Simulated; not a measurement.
**Structure search for CuSn2**

Level of theory: DFT PBE, scalar-relativistic, plane waves, PAW. All cells share a 420 eV cutoff and Γ-centred k meshes spaced at most about 0.3 Å⁻¹ (about 0.25 or finer for metals, 2π included). No spin polarisation.

The zero of energy is the elements' standard structures at the same level; no fitted shifts are applied. The references include grey tin.

All energies are static (0 K, no zero-point motion). Larger cells and other orderings weren't all tried, so the list isn't exhaustive. The k mesh leaves some 4 meV/atom of noise in the energy of each metallic cell.

Invented guesses were relaxed alike, and ends that match in structure were merged. ΔE counts from the first row. Coordination counts all near atoms (those within 1.25 times the shortest distance at each site; a plus sign parts nearer from farther groups; a slash parts the counts of unlike sites). The ends were matched against large subsets of the Crystallography Open Database and the Materials Project, so a missing match doesn't prove that a structure is unreported.

| # | reached from | type and space group | atoms | Å³/atom | coordination | ΔE (meV/atom) | gap on mesh (eV) | in databases |
| --- | --- | --- | --- | --- | --- | --- | --- | --- |
| 1 | marcasite type (Pnnm) | marcasite, Pnnm (No. 58) | 6 | 22.7 | Cu 6+2, Sn 3+3 | 0 | 0.00 | no match |
| 2 | a known structure type | I4/mmm (No. 139) | 3 | 22.2 | Cu 8+4, Sn 4+4+1 | 39 | 0.00 | - |
| 3 | Cu and Sn ordered on hcp sites | P-6m2 (No. 187) | 6 | 22.7 | Cu 6+6, Sn 12/3+9/6+6 | 99 | 0.00 | no match |
| 4 | Cu and Sn ordered on hcp sites | P-3m1 (No. 164) | 6 | 22.9 | Cu 3+3, Sn 3+6/12 | 106 | 0.00 | no match |
| 5 | Cu and Sn ordered on diamond sites | P-3m1 (No. 164) | 6 | 25.6 | Cu 4, Sn 1+3/3+1 | 201 | 0.00 | no match |

The lowest: Space group Pnnm (No. 58), orthorhombic, a = 6.306 Å, b = 6.568 Å, c = 3.293 Å. Cu is surrounded by 6 Sn at 2.69 Å and 2 Cu at 3.29 Å; around Sn lie 3 Cu at 2.69 Å, 1 Sn at 3.01 Å and 2 Sn at 3.29 Å. Its energy over the elements is +0.06 eV/atom. It can't be a ground state, since the elements alone are lower. An observed structure of this formula, if there is one, may be missing.

```yaml
crystal:
  lattice:
    - [6.30649, 0.00000, 0.00000]
    - [0.00000, 6.56828, 0.00000]
    - [0.00000, 0.00000, 3.29343]
  atoms:
    - { symbol: Cu, position: [0.00000, 0.00000, 0.00000] }
    - { symbol: Cu, position: [0.50000, 0.50000, 0.50000] }
    - { symbol: Sn, position: [0.19297, 0.36497, 0.00000] }
    - { symbol: Sn, position: [0.80703, 0.63503, 0.00000] }
    - { symbol: Sn, position: [0.69297, 0.13503, 0.50000] }
    - { symbol: Sn, position: [0.30703, 0.86497, 0.50000] }
```

The second: Space group I4/mmm (No. 139), tetragonal, a = 3.213 Å, c = 12.894 Å. Cu is surrounded by 8 Sn at 2.89 Å and 4 Cu at 3.21 Å; Sn has 4 Cu at 2.89 Å, 4 Sn at 3.21 Å and 5 Sn at 3.56–3.68 Å. Counting all near atoms, the first has Cu 6+2, Sn 3+3 and the second has Cu 8+4, Sn 4+4+1. Cells relaxed within their symmetry can be saddle points.

```cif
data_structure
_symmetry_space_group_name_H-M 'P 1'
_symmetry_Int_Tables_number 1
_cell_length_a 6.8358
_cell_length_b 6.8358
_cell_length_c 6.8358
_cell_angle_alpha 152.814
_cell_angle_beta 152.814
_cell_angle_gamma 38.826
_cell_volume 66.56
loop_
_atom_site_label
_atom_site_type_symbol
_atom_site_fract_x
_atom_site_fract_y
_atom_site_fract_z
_atom_site_occupancy
Cu1 Cu 0.00000 0.00000 0.00000 1
Sn1 Sn 0.36211 0.36211 0.00000 1
Sn2 Sn 0.63789 0.63789 0.00000 1
```

Some structure types and database cells were kept out of the candidates from the start, so a known form may be missing.
